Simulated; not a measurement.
## Calculated with an electronic-structure code: K2TeBr6, settings compared

The input file (plane waves):

```yaml
crystal:
  lattice:
    - [0.0, 5.395729, 5.395729]
    - [5.395729, 0.0, 5.395729]
    - [5.395729, 5.395729, 0.0]
  atoms:
    - { symbol: K, position: [0.25, 0.25, 0.25] }
    - { symbol: K, position: [0.75, 0.75, 0.75] }
    - { symbol: Te, position: [0.0, 0.0, 0.0] }
    - { symbol: Br, position: [0.7532, 0.2468, 0.2468] }
    - { symbol: Br, position: [0.2468, 0.7532, 0.2468] }
    - { symbol: Br, position: [0.2468, 0.7532, 0.7532] }
    - { symbol: Br, position: [0.7532, 0.2468, 0.7532] }
    - { symbol: Br, position: [0.2468, 0.2468, 0.7532] }
    - { symbol: Br, position: [0.7532, 0.7532, 0.2468] }
  symmetry: { tolerance: 0.0003 }
kpoints:
  mp_grid: { grid: [3, 3, 3], shift: [0, 0, 0] }
magnetization:
  spin_polarized: false
scf:
  occupations: { method: cold, width: 0.0448 }
hamiltonian:
  pseudopotentials: { kind: paw }
  xc: r2scan
basis:
  ecutwfc: 500
output:
  forces: true
  stress: true
  eigenvalues: true
```

Launch command:

```bash
dft run input.yaml --threads 1 --pin off --max-ram 2560MiB --backend cpu --events-out ev --progress --plain --runs-dir out
```

Origin of the cell: a database entry, scaled a little.

Output of this run (shortened):

```
Pseudopotentials: kind: paw
Pseudopotential: K, paw, valence charge 9, recommended cutoff 500 eV (meta_gga), K.paw
Pseudopotential: Te, paw, valence charge 16, recommended cutoff 500 eV (meta_gga), Te.paw
Pseudopotential: Br, paw, valence charge 7, recommended cutoff 500 eV (meta_gga), Br.paw
Functional definition: r2SCAN
  exchange = r2scan_x(k0 = k0, k1 = k1, a1 = a1)
  correlation = r2scan_c
Crystal: 9 atoms, lattice volume = 314.181 Å³
Basis set: ecut = 500 eV, 7943 PW (Γ), exchange–correlation on 240×240×240 points (64 copies of the dense FFT grid, shifted against one another)
Bands: 47, of which v1, the nominal top of the filled ones, is band 38 counted from 1 (37 counted from 0)
Symmetry: 48 space group operations
[… 11 lines left out …]
Initial density: superposition of atomic densities (neutral atoms: chi_scale 0, normalization atom), corrected by the library's trained network
Functional: x = r2scan, c = r2scan; τ floored in thin density (d = 2e-4 eV/Å³)
SCF iter   1: F=—  HF=-26847.066671 eV  Δρ=2.75e-3  dr2=6.13e-2  dr2_τ=2.12e-2  defer=5
SCF iter   2: F=—  HF=-26847.105421 eV  S|Δr|=    0.00e0  Δρ=1.12e-3  dr2=2.70e-3  dr2_τ=3.31e-4  defer=18
SCF iter   3: F=—  HF=-26847.106476 eV  S|Δr|=    0.00e0  Δρ=5.12e-4  dr2=6.26e-4  dr2_τ=2.01e-5  defer=6
SCF iter   4: F=—  HF=-26847.106683 eV  S|Δr|=    0.00e0  Δρ=7.56e-5  dr2=2.03e-5  dr2_τ=1.10e-6  defer=6
SCF iter   5: F=—  HF=-26847.106924 eV  S|Δr|=    0.00e0  Δρ=1.27e-5  dr2=7.34e-7  dr2_τ=4.74e-8  defer=6
SCF iter   6: F=-26847.106924 eV  HF=-26847.106924 eV  S|Δr|=    0.00e0  Δρ=2.96e-6  dr2=4.33e-8  dr2_τ=1.98e-9
SCF 1 converged in 6 iterations: F = -26847.106924 eV  dr2 = 4.33e-8
SCF converged after 6 iterations
Stability not checked: this state was not tested for a lower state beside it, because cold or Methfessel-Paxton smearing, or corrected tetrahedra, fill the levels in a way that the test cannot read (fill_not_monotonic; […]
Free energy (F): -26847.106924 eV
Harris-Foulkes:  -26847.106924 eV  (|F-HF|=6.65e-9)
Internal energy: -26847.106924 eV  (E = F + TS)
E sigma→0 (E₀):  -26847.106924 eV
Fermi energy:    3.675573 eV
--- Per-component energies (eV) ---
  E_band       = -759.078680
  E_kinetic    = 1490.829563
  E_local      = -4806.347772  (includes V_loc(G=0)·N_el)
  E_nonlocal   = 133.618199
  E_hartree    = 2016.397340
  E_xc         = -1886.966920
  E_vxc        = -1172.121938  (∫ρ·V_xc dr)
  E_paw        = -19882.144275  (= ΣΔE_a)
  E_vpaw       = -502.921541  (= ΣTr[D̂ρ^β])
  E_aug_tail   = -0.000037  (compensation charges beyond the density's cutoff)
  E_vtau       = 65.061036  (kinetic-family band-sum trace: ∫τ·v_τ [+ j·A + Jᵃ·Aᵃ] dr)
  E_ewald      = -3911.436345
  E_core_change = -1.056677  (= ΣΔE_core)
  E_smearing   = -0.000000  (= −TS)
  Σ components = -26847.106924   (vs F -26847.106924, Δ=0.00e0)
--- Forces (eV/Å), atoms counted from 1 ---
[… 4 lines left out …]
  atom   5  Br     0.000000     0.484487     0.000000
  atom   6  Br    -0.484487     0.000000     0.000000
  atom   7  Br    -0.000000    -0.484487     0.000000
  atom   8  Br    -0.000000    -0.000000     0.484487
  atom   9  Br    -0.000000     0.000000    -0.484487
  max |Σ_I F_I| component: 1.78e-16 eV/Å
--- Stress (GPa, compression-positive) ---
        0.962554       0.000000       0.000000
        0.000000       0.962554      -0.000000
       -0.000000      -0.000000       0.962554
  P = ⅓ Tr σ = 0.9626 GPa (9.626 kbar)
```

The same input was run again with these changes:

1. `scf.mixing.algorithm` default → anderson; `scf.mixing.beta` default → 0.1
2. `scf.convergence.dr2_threshold` default → 1.0e-06; `hamiltonian.xc` r2scan → rpbe
3. `hamiltonian.dispersion` default → d4
4. `scf.mixing.algorithm` default → anderson; `scf.mixing.beta` default → 0.9

| run | end | SCF iterations | P (GPa) | max force component (eV/Å) | moment (μB) | ΔE(σ→0) (meV/atom) |
| --- | --- | --- | --- | --- | --- | --- |
| base | converged | 6 | 0.96 | 0.484 | – | 0 |
| 1 | converged | 12 | 0.96 | 0.485 | – | 0.00 |
| 2 | converged | 6 | 3.15 | 0.601 | – | – |
| 3 | converged | 6 | 0.62 | 0.489 | – | – |
| 4 | converged | 6 | 0.96 | 0.484 | – | 0.00 |

Energies are compared only where functional, datasets, charge and starting cell are the same.

Caveats of the base run: no spin-orbit coupling, though heavy elements are present.


The base run took 11 s on 1 thread of Arm Neoverse V2, on a shared host, peak memory 1.4 GiB, from the program's own first density.
